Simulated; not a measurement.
SrNiF6 in space group R-3m (No. 166; Sr on 3b, Ni on 3a, F on 18h) at seven volumes, LDA in a plane-wave PAW code, shape and atoms relaxed at each. One row is withheld.

```
V (Å³/atom)  P (GPa)  gap on the k-mesh (eV)
-----------  -------  ----------------------
10.254         10.17                    1.26
10.592             ?                       ?
10.930          2.69                    1.26
11.268          0.00                    1.28
11.606         -2.15                    1.29
11.944         -3.81                    1.31
12.282         -5.05                    1.33
```

Fit the shown pressures and predict the withheld one.

P = (3/2)B₀(x^(7/2) − x^(5/2))[1 + (3/4)(B′ − 4)(x − 1)] with x = (V₀/V)^(2/3). Least squares on the six rows gives V₀ = 11.267 Å³/atom, B₀ = 79.0 GPa, B′ = 6.72. At V = 10.592, x = 1.0420 and P = 6.00 GPa. The run itself gave 6.03 GPa.

Do the same for the gap.

A parabola in y = ln(V/V₀) gives E_g = 1.28 + (0.4)y + (3)y² eV; at y = -0.0618 the fit, with its coefficients unrounded, gives 1.26 eV. The run gave 1.26 eV.

The workflow started from a Materials Project entry (that database holds measured and hypothetical structures alike); the Crystallography Open Database files this formula in space group No. 166, but the cells were not matched. Whether it is the stable phase at ambient conditions was not checked. Symmetry was held in the LDA relaxation. At this level the phase is dynamically unstable (imaginary phonons). The run is not spin-polarised. No Hubbard U is applied. Scalar-relativistic: spin–orbit coupling is off unless named, which matters more the heavier the elements.

Potentials: the later of the program's two PAW sets.
